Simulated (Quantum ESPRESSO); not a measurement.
# Quadrupole interaction in SnSeS

```
CELL_PARAMETERS angstrom
      3.76020     0.00000     0.00000
     -1.88010     3.25643     0.00000
      0.00000     0.00000     6.36403
ATOMIC_POSITIONS crystal
  Sn 0.33333 0.66667 0.00765
  Se 0.00000 0.00000 0.75771
  S  0.66667 0.33333 0.23464
```
The cell comes from the Materials Project (a computed structure). It is SnSeS in P3m1; whether this form has been observed was not checked. Stability against distortions was not tested. Forces on the atoms reach 0.25 eV/Å at this level. The layers lie 3.3 Å apart; this gap hangs on dispersion, and neither it nor the stacking was checked against the measured crystal.

Principal values are ordered |Vxx| ≤ |Vyy| ≤ |Vzz|, η = (Vxx − Vyy)/Vzz, and C_Q = eQVzz/h is given by its size. Cores are frozen. Against all-electron runs on small test molecules, this scheme's |Vzz| missed by −3 % on S. Sn, Se had no test against all-electron runs. Spin–orbit coupling is left out, a limit on Sn.

Quadrupole moments taken as inputs (sizes, barn, from the tables of PySCF and pymatgen): ³³S 0.0678.

**Question.** What do the calculations give at each independent site (field gradients by the PAW reconstruction of the field gradient on a scalar-relativistic PBE ground state (a modified build of Quantum ESPRESSO, JTH datasets), 20 Ha, k-mesh 7×7×4 through Γ)?

**Answer.** 
| site | site symmetry | Vzz (10²¹ V/m²) | η_Q | ∣C_Q∣ (MHz) |
|---|---|---|---|---|
| Sn (atom 1) | 3m | 0.73 | 0.00 | – |
| Se (atom 2) | 3m | -5.76 | 0.00 | – |
| S (atom 3) | 3m | -6.02 | 0.00 | 9.87 (³³S) |
